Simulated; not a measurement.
An input:

Input:
```yaml
crystal:
  lattice:
    - [-3.7147818998, 3.7180074435, 2.8530128906]
    - [3.7147818998, -3.7180074435, 2.8530128906]
    - [3.7147818998, 3.7180074435, -2.8530128906]
  atoms:
    - { symbol: Pb, position: [0.1603691282, 0.1603315527, 0.3207006809] }
    - { symbol: Pb, position: [0.8396308718, 0.8396684473, 0.6792993191] }
    - { symbol: Pb, position: [0.3396308718, 0.6603315527, 0.9999624245] }
    - { symbol: Pb, position: [0.6603691282, 0.3396684473, 0.0000375755] }
    - { symbol: Au, position: [0.75, 0.25, 0.5] }
    - { symbol: Au, position: [0.25, 0.75, 0.5] }
kpoints:
  mp_grid: { grid: [9, 9, 9] }
hamiltonian:
  xc: r2scan
  pseudopotentials: { kind: paw }
scf:
  occupations: { method: gaussian, width: 0.1 }
relax:
  f_tol: 0.002
  max_steps: 60
  cell: { stress_tol: 0.008 }
output: { eigenvalues: true }
```

Problem. How many symmetry operations and irreducible k-points will the run report?

Solution. 8 operations, 125 of 729 k-points. The first two conventional axes of the given cell differ slightly, so it is orthorhombic and has fewer operations than the tetragonal structure it comes close to.

Problem. With a cutoff of 500 eV, how many plane waves at Γ?

Solution. 3975.

It took around 13 core-minutes (rough) on shared server cores.

Space group I4/mcm, but for the slight orthorhombic distortion of the starting cell. The first step of the workflow began from a Materials Project structure, measured or hypothetical; the Crystallography Open Database files this formula in space group No. 140, but the cells were not matched. Whether it is the stable phase at ambient conditions was not checked. Symmetry was held in the r²SCAN relaxation; its stability against distortions is not shown here. Scalar-relativistic: spin–orbit coupling is off unless named, which matters more the heavier the elements.

Potentials: the later of the program's two PAW sets.

The program is a plane-wave DFT code.
